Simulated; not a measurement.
## Calculated with an electronic-structure code: YTlPb, settings compared

The command:

```bash
dft run input.yaml --threads 1 --pin off --max-ram 2560MiB --backend cpu --events-out ev --progress --plain --runs-dir out
```

Input:

```yaml
crystal:
  lattice:
    - [4.057755, 7.028237, 0.0]
    - [-4.057755, 7.028237, 0.0]
    - [0.0, 0.0, 4.972575]
  atoms:
    - { symbol: Tl, position: [0.3333, 0.3334, 0.5] }
    - { symbol: Tl, position: [0.6667, 0.6666, 0.5] }
    - { symbol: "Y", position: [0.5712, 0.4288, 0.0] }
    - { symbol: "Y", position: [0.4288, 0.0, 0.0] }
    - { symbol: "Y", position: [0.0, 0.5712, 0.0] }
    - { symbol: Tl, position: [0.0, 0.0, 0.0] }
    - { symbol: Pb, position: [0.2442, 0.7558, 0.5] }
    - { symbol: Pb, position: [0.7558, 0.0, 0.5] }
    - { symbol: Pb, position: [0.0, 0.2442, 0.5] }
  symmetry: { tolerance: 0.0003 }
kpoints:
  mp_grid: { grid: [3, 3, 4], shift: [0, 0, 0] }
magnetization:
  spin_polarized: false
scf:
  occupations: { method: fermi_dirac }
hamiltonian:
  pseudopotentials: { kind: paw }
  xc: pbe
basis:
  ecutwfc: 420
output:
  forces: true
  stress: true
  eigenvalues: true
```

Origin of the cell: a known structure type with other elements, at an estimated volume, so it need not be a known compound.

The smearing width isn't typed, so it takes its default of 0.1 eV.

Output of this run (shortened):

```
SCF iter   1: F=—  HF=-81598.890438 eV  Δρ=1.94e-3  dr2=1.37e-2
SCF iter   2: F=—  HF=-81598.894453 eV  Δρ=1.23e-3  dr2=6.26e-3
SCF iter   3: F=—  HF=-81598.893992 eV  Δρ=2.42e-4  dr2=3.29e-4
SCF iter   4: F=—  HF=-81598.893964 eV  Δρ=1.03e-4  dr2=6.67e-5
SCF iter   5: F=—  HF=-81598.894198 eV  Δρ=2.77e-5  dr2=3.90e-6
SCF iter   6: F=—  HF=-81598.894198 eV  Δρ=9.31e-6  dr2=3.18e-7
SCF iter   7: F=-81598.894198 eV  HF=-81598.894198 eV  Δρ=2.20e-6  dr2=2.30e-8
SCF 1 converged in 7 iterations: F = -81598.894198 eV  dr2 = 2.30e-8
SCF converged after 7 iterations
Free energy (F): -81598.894198 eV
Harris-Foulkes:  -81598.894198 eV  (|F-HF|=3.29e-9)
Internal energy: -81598.649809 eV  (E = F + TS)
E sigma→0 (E₀):  -81598.772003 eV
Entropy (-TS):   -0.244389 eV (-27.154 meV/atom)
Fermi energy:    10.083198 eV
--- Per-component energies (eV) ---
  E_band       = -512.892853
  E_kinetic    = 2778.994347
  E_local      = -8139.784337  (includes V_loc(G=0)·N_el)
  E_nonlocal   = 2146.848441
  E_hartree    = 3055.070564
  E_xc         = -1869.606470
  E_vxc        = -1415.776307  (∫ρ·V_xc dr)
  E_paw        = -70191.851501  (= ΣΔE_a)
  E_vpaw       = -1993.313504  (= ΣTr[D̂ρ^β])
  E_aug_tail   = 0.000258  (compensation charges beyond the density's cutoff)
  E_ewald      = -9378.321111
  E_smearing   = -0.244389  (= −TS)
  Σ components = -81598.894198   (vs F -81598.894198, Δ=0.00e0)
--- Forces (eV/Å), atoms counted from 1 ---
  atom   1  Tl     0.000000     0.000000     0.000000
  atom   2  Tl     0.000000    -0.000000     0.000000
  atom   3  Y      0.122398     0.000000     0.000000
  atom   4  Y     -0.061199    -0.106000     0.000000
  atom   5  Y     -0.061199     0.106000     0.000000
  atom   6  Tl    -0.000000     0.000000     0.000000
  atom   7  Pb     0.560972     0.000000     0.000000
  atom   8  Pb    -0.280486    -0.485816     0.000000
  atom   9  Pb    -0.280486     0.485816     0.000000
  max |Σ_I F_I| component: 1.67e-16 eV/Å
--- Stress (GPa, compression-positive) ---
       -1.039217       0.000000       0.000000
        0.000000      -1.039217       0.000000
        0.000000       0.000000      -2.636362
  P = ⅓ Tr σ = -1.5716 GPa (-15.716 kbar)
```

The same input was run again with these changes:

1. `basis.ecutwfc` 420 → "22.0 Ry"
2. `kpoints.mp_grid.shift` [0, 0, 0] → [0.5, 0.5, 0.5]; `scf.n_extra_bands` default → 4
3. `basis.ecutrho_ratio` default → 6
4. `magnetization` { spin_polarized: false } → { spin_polarized: true, spin_orbit: true }; `hamiltonian.pseudopotentials` { kind: paw } → { kind: nc }; `scf.max_iter` default → 60; typed moments: none

```csv
run,end,SCF iterations,P (GPa),max force component (eV/Å),moment (μB),ΔE(σ→0) (meV/atom)
base,converged,7,-1.57,0.561,–,0
1,converged,7,-1.58,0.569,–,37.89
2,converged,7,-1.58,0.451,–,4.09
3,converged,7,-1.57,0.561,–,0.00
4,input refused,0,–,–,–,–
```

Energies are compared only where functional, datasets, charge and starting cell are the same.

Not properties of the system: run 1 (too coarse or loose: `basis.ecutwfc` = "22.0 Ry").

Caveats of the base run: no spin-orbit coupling, though heavy elements are present; the k mesh is coarse if the cell is a metal.

Run 1: the cutoff lies below the datasets' advice.
Run 2: the k mesh keeps only part of the crystal's symmetry.

The base run ran for 16 s on 1 thread of Arm Neoverse V1 (shared host), peak memory 0.53 GiB, from the program's own first density.
